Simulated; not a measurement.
TiH₂ (space group I4/mmm)

```
TiH2
1.0
   -1.59929     1.59929     2.10888
    1.59929    -1.59929     2.10888
    1.59929     1.59929    -2.10888
Ti H
1 2
Direct
  0.00000   0.00000   0.00000
  0.25000   0.75000   0.50000
  0.75000   0.25000   0.50000
```

The slice is a (-1 -1 2) plane (indices of the conventional cell) through the point (0.750, 0.250, 0.500) (fractional), spanned by u = [111] and v = [1 -1 0] in vectors of this cell: u (3.09 Å) and v (4.52 Å, at 90° to u). It covers one period; positions are fractions (u, v).

All values below come from PBE (plane waves to 420 eV, PAW, scalar-relativistic). k mesh 20×20×20. These are valence fields of a PAW run, semicore shells included where kept as valence: close to a nucleus they are smooth pseudo fields. This is one of several known forms of TiH2; the measured ambient cells at hand have space group No. 225. TiH2 is run without spin polarisation. TiH2 was relaxed with its symmetry unable to fall.

Q: What is the ELF at the density minimum of the shortest Ti–H line in this plane (1.92 Å)?

A: 0.2.

Q: What is the valence density on the shortest Ti–H line in this plane (1.92 Å), at its minimum between the atoms?

A: 0.35 e/Å³.

Q: Sketch the electrostatic potential energy of an electron, from the cell's mean on this plane as a map.

A: 
```tsv
v \ u	0.00	0.14	0.27	0.41	0.55	0.68	0.82	0.95
0.94	x	x	<2.0	<2.0	<2.0	<2.0	x	x
0.84	x	2.7	<2.0	x	x	x	<2.0	x
0.75	6.3	<2.0	x	x	x	x	<2.0	5.9
0.66	x	2.7	<2.0	x	x	x	<2.0	x
0.56	x	x	<2.0	<2.0	<2.0	<2.0	x	x
0.47	x	x	6.4	5.6	5.4	6.3	x	x
0.38	x	x	8.5	9.2	9.3	8.9	x	x
0.28	6.3	7.2	8.8	10.0	10.2	9.3	7.7	6.4
0.19	6.1	7.1	8.8	9.9	10.0	9.2	7.7	6.2
0.09	x	x	8.1	8.5	8.5	8.4	x	x
0.00	x	x	5.0	3.0	2.5	4.5	x	x
```

Values: electrostatic potential energy of an electron, from the cell's mean, in eV. Points within 0.8 Å of a nucleus are blanked (x), as the pseudised field means little there. Values under 2 eV are set to 2. The zero, the cell's mean, hangs on the PAW cores.
